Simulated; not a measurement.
Two states of TiCl2

```
Ti Cl
1.0
     6.19052    0.00000    0.00000
     0.00000    6.19052    0.00000
     0.00000    0.00000    4.06935
Ti Cl
2 4
Direct
  0.00000 0.00000 0.00000
  0.50000 0.50000 0.50000
  0.30400 0.30400 0.00000
  0.69600 0.69600 0.00000
  0.80400 0.19600 0.50000
  0.19600 0.80400 0.50000
```

Level: r2SCAN; 500 eV; 4×4×6 Γ-centred mesh; fermi-dirac occupations (width 0.1 eV); the program, fixed geometry.

State A: Ti1 up, Ti2 up (collinear spin). State B: Ti1 up, Ti2 down (collinear spin).

Question: Compare the two self-consistent states.

Answer: State A is lower by 8.8 meV an atom at zero smearing.

```tsv
state	free energy (meV/atom)	largest moment in a small sphere (μB)	net moment (μB/cell)	gap on mesh (eV)	pressure (GPa)	largest force (eV/Å)
A	0.0	1.64	4.00	0.87	-5.5	0.08
B	8.9	1.61	0.00	0.94	-5.2	0.10
```

Origin: a known structure type with other elements, at an estimated volume, so it need not be a known compound.

Timing: of two timed runs behind this (inputs of 6 atoms), the shorter took 2.1 min of wall time and the longer 2.3 min, on one thread (processor not recorded). The program was a development build.
